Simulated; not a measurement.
## Data sheet: PrSb (DFT)

PrSb:
```cif
data_PrSb
_chemical_formula_sum 'Sb1 Pr1'
_space_group_name_H-M_alt 'P 1'
_space_group_IT_number 1
_cell_length_a 4.44762
_cell_length_b 4.44762
_cell_length_c 4.44762
_cell_angle_alpha 60.000
_cell_angle_beta 60.000
_cell_angle_gamma 60.000
loop_
_space_group_symop_operation_xyz
  'x, y, z'
loop_
_atom_site_label
_atom_site_type_symbol
_atom_site_fract_x
_atom_site_fract_y
_atom_site_fract_z
_atom_site_occupancy
Sb1 Sb 0.50000 0.50000 0.50000 1
Pr1 Pr 0.00000 0.00000 0.00000 1
```
Starting moments (μB, in the order of the atoms Sb Pr): -0.2 2.1.

Space group Fm-3m (No. 225), rock salt; conventional cell a = b = c = 6.290 Å, α = β = γ = 90.00°.

Method: DFT-PBEsol with PAW potentials. Geometry: relaxed at this level of theory. Other levels are named where they apply.

**Cell and energy**

```
Property              Value
---------------  ----------
Volume per atom    31.11 Å³
Density          7.01 g/cm³
```

**Electronic structure**

```
Quantity                                                                   Result
------------------------------------  -------------------------------------------
Electronic character                                            metallic (no gap)
Density of states at the Fermi level  5.2 states/eV per atom (mean over ±0.08 eV)
```

**Magnetism**

```
Property                                                 Result
----------------------------------------  ---------------------
Magnetic order                                    ferromagnetic
Net moment                                     1.00 μB per atom
```

**Charges**

```
Quantity                      Value
-------------  --------------------
Bader charges  Sb -1.35, Pr +1.35 e
```

The workflow started from an entry of the Crystallography Open Database (COD). Whether it is the stable phase at ambient conditions was not checked. The PBEsol relaxation kept the symmetry of its start; whether a distortion lowers the energy is not shown. The final state is ferromagnetic, the only order run, not a proven ground state. The cell computed holds one magnetic atom, so no antiferromagnetic order was within reach. Caveat: open 4f shells can settle in a state that is not the lowest. Other orbital occupations within this spin state were not tried. No Hubbard U is applied. Point labels and valley counts follow the cell and symmetry of the run, lower than the named group. Scalar-relativistic: spin–orbit coupling is off unless named, which matters more the heavier the elements.

Potentials: the later of the program's two PAW sets.
